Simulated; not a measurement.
# B$_{2}$O: computed property card

B2O:
```
CELL_PARAMETERS angstrom
      2.56363     0.00000     0.00000
     -1.28181     2.22017     0.00000
      0.00000     0.00000    11.53493
ATOMIC_POSITIONS crystal
  B  0.00000 0.00000 0.42428
  B  0.00000 0.00000 0.57572
  B  0.66667 0.33333 0.02313
  B  0.33333 0.66667 0.97687
  O  0.66667 0.33333 0.37617
  O  0.33333 0.66667 0.62383
```

Space group P-3m1 (No. 164); conventional cell a = 2.564 Å, b = 2.564 Å, c = 11.535 Å, α = 90.00°, β = 90.00°, γ = 120.00°.

Method: DFT-PBE with PAW potentials. Geometry: relaxed at this level of theory. Other levels are named where they apply.

**Cell and energy**

```
Quantity                                                       Value
-----------------------------------------------------  -------------
Volume per atom                                             10.94 Å³
Density                                                   1.90 g/cm³
Formation energy from the elements (no fitted shifts)  -0.46 eV/atom
```

**Electronic structure**

```
Item                                                                         Value
------------------------------------  --------------------------------------------
Electronic character                                             metallic (no gap)
Density of states at the Fermi level  0.17 states/eV per atom (mean over ±0.08 eV)
```

The workflow started from an entry of the Crystallography Open Database (COD). Whether it is the stable phase at ambient conditions was not checked. The PBE relaxation kept the symmetry of its start; whether a distortion lowers the energy is not shown. The volume moved by 30 % from the start of the relaxation. A crystal of weakly bound layers computed without a dispersion correction: the cell and the soft elastic constants depend strongly on that. The references are the lowest solids computed at this level, not always the standard phases (solids in place of the gases).

Potentials: the later of the program's two PAW sets.
